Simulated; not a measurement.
BaGaSiH:
Space group P3m1 (No. 156); a = 4.2720 Å, b = 4.2720 Å, c = 5.2569 Å, α = 90.00°, β = 90.00°, γ = 120.00°

| atom | site | symmetry | x | y | z |
|---|---|---|---|---|---|
| Ba | 1a | 3m. | 0.0000 | 0.0000 | 0.0009 |
| Ga | 1c | 3m. | 0.6667 | 0.3333 | 0.5430 |
| Si | 1b | 3m. | 0.3333 | 0.6667 | 0.4577 |
| H | 1c | 3m. | 0.6667 | 0.3333 | 0.8721 |

Relaxed with r²SCAN. 

Problem. HSE06 on this cell (PAW) gives a gap of 1.00 eV. What does r²SCAN give?

Solution. 0.77 eV.

Cost on shared cores: the r²SCAN run (SCF on a 8×8×5 mesh, then bands and DOS) roughly 70 core-seconds, the HSE06 run (SCF on 6×6×4, then a few points) very roughly 2.6 core-minutes; the tasks are unlike.

The workflow started from a Materials Project entry (that database holds measured and hypothetical structures alike); the Crystallography Open Database files this formula in space group No. 156, but the cells were not matched. Whether it is the stable phase at ambient conditions was not checked. The cell was relaxed with r²SCAN under the symmetry of its start; its stability against distortions is not shown here. Spin–orbit coupling is left out wherever it is not named.

Potentials: the later of the program's two PAW sets.

The program is a plane-wave DFT code.
